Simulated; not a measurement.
TePb:
```xyz
2
Lattice="0.0000 3.6678 3.6678 3.6678 0.0000 3.6678 3.6678 3.6678 0.0000" Properties=species:S:1:pos:R:3 pbc="T T T"
Pb     0.0000     0.0000     0.0000
Te     1.8339     1.8339     1.8339
```

Relaxed with PBE. Special points in fractions of this cell's reciprocal vectors: Γ (0.000, 0.000, 0.000); X (0.500, 0.000, 0.500); U (0.625, 0.250, 0.625); K (0.375, 0.375, 0.750); L (0.500, 0.500, 0.500); W (0.500, 0.250, 0.750).

List the band energies nearest the Fermi level at these points for DFT-PBE with spin–orbit coupling with PAW potentials.

In eV from the Fermi level of a 5×5×5 k-mesh, which has no point at W (the zero hangs on that mesh, so the level at 0.00 is no sign of a metal); about four levels below and three above (degenerate sets whole), none deeper than 8.9 eV; points with the same levels are listed once.

| k | below | above |
|---|---|---|
| Γ | -1.36 -1.36 -1.36 -1.36 | 0.29 0.29 1.79 1.79 1.79 1.79 |
| X | -2.91 -2.91 -0.79 -0.79 | 0.35 0.35 3.66 3.66 |
| U | -2.69 -2.68 -0.79 -0.52 | 0.98 1.40 3.02 |
| L | -2.17 -2.17 -1.88 -1.88 | 1.56 1.56 2.53 2.53 |
| W | -2.98 -2.89 -0.50 0.00 | 0.87 2.12 2.23 |

Space group F-43m (zinc blende). The start of the workflow was typed in or built on a structure type; neither database checked (COD, Materials Project) lists it. It is not the phase usual at ambient conditions (space group No. 225). The PBE relaxation kept the symmetry of its start; whether a distortion lowers the energy is not shown.

Potentials: the earlier of the program's two PAW sets.
